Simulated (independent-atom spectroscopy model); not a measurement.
**X-ray reflectivity of MgO / NbN / Si**

Model calculation of the specular X-ray reflectivity by Parratt recursion with Névot-Croce roughness and Henke factors; no beam divergence or background; θ is the grazing angle of incidence, not 2θ. Photon energy 10000 eV; layers from the top.

```
layer  density (g/cm³)  thickness (nm)  roughness of its top (nm)
  MgO             3.25            22.8                       0.55
  NbN             8.31            24.1                       0.79
   Si             2.33       substrate                       0.95
```

(θ (°), log₁₀ R): (0.070, 0.00), (0.090, 0.00), (0.110, 0.00), (0.130, 0.00), (0.150, -0.01), (0.170, -0.01), (0.190, -0.01), (0.210, -0.02), (0.230, -0.07), (0.250, -0.14), (0.270, -0.07), (0.290, -0.09), (0.310, -0.22), (0.330, -0.58), (0.350, -1.58), (0.370, -0.90), (0.390, -0.91), (0.410, -1.72), (0.430, -2.88), (0.450, -2.49), (0.470, -1.94), (0.490, -1.58), (0.510, -1.76), (0.530, -2.62), (0.550, -2.63), (0.570, -2.46), (0.590, -2.79), (0.610, -2.44), (0.630, -2.31), (0.650, -2.68), (0.670, -3.23), (0.690, -2.79), (0.710, -2.86), (0.730, -3.40), (0.750, -3.15), (0.770, -2.98), (0.790, -3.33), (0.810, -3.56), (0.830, -3.17), (0.850, -3.24), (0.870, -3.87), (0.890, -4.01), (0.910, -3.62), (0.930, -3.83), (0.950, -3.99), (0.970, -3.62), (0.990, -3.60), (1.010, -4.10), (1.030, -5.33), (1.050, -4.32), (1.070, -4.30), (1.090, -4.47), (1.110, -4.11), (1.130, -3.99), (1.150, -4.29), (1.170, -5.45), (1.190, -5.19), (1.210, -4.81), (1.230, -4.93), (1.250, -4.65)

The reflectivity stays below one half from 0.33° on. Away from its ends the grid shows 14 minima deeper than 0.02 in log₁₀ R, and log₁₀ R is -4.7 at 1.25°. Above the critical angle this step would barely resolve the fastest fringes.
